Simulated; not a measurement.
Q: A sheet of Pb₂TiO₄ (perovskite (001) sheet A2BX4, P4/mmm in the vacuum cell, 7 atoms) is relaxed with plane-wave PAW r²SCAN+D4. What in-plane lattice and thickness result?

A: a = 3.827 Å; 3.92 Å between the outermost nuclei.

Valence-band maximum: at X. Ionisation potential (Kohn–Sham): 4.40 eV. Electron affinity (Kohn–Sham): 2.54 eV. Electron effective mass, in the valley at Γ: 0.46 mₑ. Hole effective mass, in the valley at X: 0.43 along x, 0.27 along y (mₑ). Electron effective mass with spin–orbit coupling, in the valley at Γ: 0.46 mₑ. HSE06 gap on the r²SCAN+D4 cell: 2.53 eV. HSE06 ionisation potential: 4.72 eV. Bader charges: Pb +1.38, O -1.28 to -1.27, Ti +2.33 e.

The layer was typed in or built on a layer type; whether it exists free-standing was not checked. Symmetry was held in the r²SCAN+D4 relaxation; its stability against distortions is not shown here. No spin polarisation was allowed. Spin–orbit coupling is left out wherever it is not named.

Potentials: the later of the program's two PAW sets.
